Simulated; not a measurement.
ZnGeN$_{2}$ in space group Pna2_1 (No. 33; N on 4a, Zn on 4a, Ge on 4a, N on 4a) under volume change, plane-wave PAW LDA, shape and atoms relaxed at each volume.

| V (Å³/atom) | E − E(relaxed) (meV/atom) | P (GPa) | gap on the k-mesh (eV) |
|---|---|---|---|
| 9.999 | ? | ? | ? |
| 10.328 | 26.9 | 13.84 | 2.42 |
| 10.658 | 6.4 | 6.35 | 2.24 |
| 10.988 | 0.0 | 0.00 | 2.06 |
| 11.317 | 5.7 | -5.39 | 1.89 |
| 11.647 | 21.6 | -9.96 | 1.72 |
| 11.976 | ? | ? | ? |

Q: What belongs in the gaps?

A: 
- 9.999, E − E(relaxed) (meV/atom): 64.2
- 9.999, P (GPa): 22.67
- 9.999, gap on the k-mesh (eV): 2.61
- 11.976, E − E(relaxed) (meV/atom): 46.2
- 11.976, P (GPa): -13.82
- 11.976, gap on the k-mesh (eV): 1.55

Q: What does a third-order Birch–Murnaghan fit give for V₀, B₀ and B′?

A: V₀ = 10.99 Å³/atom, B₀ = 195 GPa, B′ = 4.5.

Q: How does the gap respond to pressure near equilibrium?

A: dE_g/d ln V ≈ -5.9 eV, so dE_g/dP = −(dE_g/d ln V)/B₀ ≈ 30 meV/GPa (for the gap sampled on this mesh).

The LDA relaxation kept the symmetry of its start. Spin–orbit coupling is left out wherever it is not named.

Potentials: the later of the program's two PAW sets.
